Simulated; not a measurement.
Ti₂NTe₂:
```yaml
crystal:
  lattice:
    - [3.31321, 0.00000, 0.00000]
    - [-1.65660, 2.86932, 0.00000]
    - [0.00000, 0.00000, 39.00000]
  atoms:
    - { symbol: Te, position: [0.33333, 0.66667, 0.42049] }
    - { symbol: Ti, position: [0.66667, 0.33333, 0.47382] }
    - { symbol: N, position: [0.00000, 0.00000, 0.50000] }
    - { symbol: Ti, position: [0.33333, 0.66667, 0.52618] }
    - { symbol: Te, position: [0.66667, 0.33333, 0.57951] }
```
Free-standing layer in the xy plane with vacuum along z and no interaction between images.

In-plane strain on the PBE-relaxed layer, atoms relaxed; PBE in a plane-wave PAW code. Strained cells keep their symmetry and size, so buckling under compression is not allowed; words on stability below refer to the unstrained layer.

| strain x / y (%) | ΔE (meV/atom) | tension xx (N/m) | tension yy (N/m) | thickness (Å) | work function (eV) |
|---|---|---|---|---|---|
| -2 / -2 | 12.4 | -5.38 | -5.38 | 6.28 | 4.15 |
| -1 / 0 | 1.0 | -1.66 | -0.92 | 6.22 | 4.30 |
| 0 / 0 | 0.0 | 0.00 | 0.00 | 6.20 | 4.36 |
| 1 / 0 | 1.0 | 1.61 | 0.86 | 6.18 | 4.41 |
| 2 / 2 | 11.3 | 4.46 | 4.46 | 6.13 | 4.54 |

Space group P-3m1 (M2XT2 MXene (fcc sites)-type). The layer was typed in or built on a layer type; whether it exists free-standing was not checked. The PBE relaxation kept the symmetry of its start; whether a distortion lowers the energy is not shown. The workflow began spin-polarised and lost its moments. Spin–orbit coupling is left out wherever it is not named.

Potentials: the later of the program's two PAW sets.
